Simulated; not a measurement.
CoS$_{2}$:
```xyz
12
Lattice="5.3958 0.0000 0.0000 0.0000 5.3958 0.0000 0.0000 0.0000 5.3958" Properties=species:S:1:pos:R:3 pbc="T T T"
Co     0.0000     0.0000     0.0000
Co     2.6979     0.0000     2.6979
Co     2.6979     2.6979     0.0000
Co     0.0000     2.6979     2.6979
S      2.0635     2.0635     2.0635
S      0.6344     3.3323     4.7613
S      4.7613     0.6344     3.3323
S      3.3323     4.7613     0.6344
S      3.3323     3.3323     3.3323
S      4.7613     2.0635     0.6344
S      0.6344     4.7613     2.0635
S      2.0635     0.6344     4.7613
```
The run is spin-polarised; directions of the spins, atom by atom: ↑ ↑ ↑ ↑ 0 0 0 0 0 0 0 0.

Relaxed with PBEsol.

Give the Bader charges and basin volumes of the independent atoms, plane-wave PAW PBEsol.



```tsv
atom	Bader charge (e)	Bader volume (Å³)
Co1	+0.58	9.4
S5	-0.29	14.9
```

Space group Pa-3. The workflow started from an entry of the Crystallography Open Database (COD, 295 K). Whether it is the stable phase at ambient conditions was not checked. The PBEsol relaxation kept the symmetry of its start; its stability against distortions is not shown here. Spin order of the final state: ferromagnetic, chosen from 2 collinear starts compared on coarse meshes (ties went to the first, and starts can fall back to one state), not a proven ground state. No Hubbard U is applied.

Potentials: the later of the program's two PAW sets.
